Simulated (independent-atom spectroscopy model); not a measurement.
Model calculation of the refractive index n = 1 − δ + i β from Henke atomic scattering factors, independent atoms; the tables cover 30 eV to 30 keV.

The intended calculation: KMnIO₆, density 3.771 g/cm³, photon energy 2984.3 eV.

Question: This was typed. What does the program do?

```yaml
formula: KMnIO6
density: 3771   # g/cm3
photon_energy: 2984.3   # eV
```

Answer: It runs and returns δ = 7.697e-02, β = 6.012e-03. The density was typed in kg/m³, 1000 times too large, and δ and β scale with it. The sound input gives δ = 7.697e-05 and β = 6.012e-06.
